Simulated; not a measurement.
Sr2ZnWO6 in space group I4/m (No. 87; Pearson symbol tI20) at seven volumes, the unnamed program at the r²SCAN level (PAW), shape and atoms relaxed at each. One row is withheld.

```
V (Å³/atom)  P (GPa)
-----------  -------
11.357         17.72
11.732         10.77
12.106          4.91
12.480         -0.01
12.855         -4.14
13.229         -7.62
13.604             ?
```

Question: Fit the shown pressures and predict the withheld one.

Answer: P = (3/2)B₀(x^(7/2) − x^(5/2))[1 + (3/4)(B′ − 4)(x − 1)] with x = (V₀/V)^(2/3). Least squares on the six rows gives V₀ = 12.480 Å³/atom, B₀ = 150 GPa, B′ = 4.75. At V = 13.604, x = 0.9441 and P = -10.55 GPa. The run itself gave -10.51 GPa.

The workflow started from a Materials Project entry (that database holds measured and hypothetical structures alike); the Crystallography Open Database copy checked does not list it. COD files the formula under space group No. 14, 225, so this cell is another polymorph or a model. It is a double perovskite with Zn and W in rock-salt order, as their large charge difference favours; with the two taken as one species the symmetry would be I4/mcm. Its standing as an ambient phase is unchecked. The r²SCAN relaxation kept the symmetry of its start; whether a distortion lowers the energy is not shown. No spin polarisation was allowed. No Hubbard U is applied. Spin–orbit coupling is left out wherever it is not named.

Potentials: the later of the program's two PAW sets.
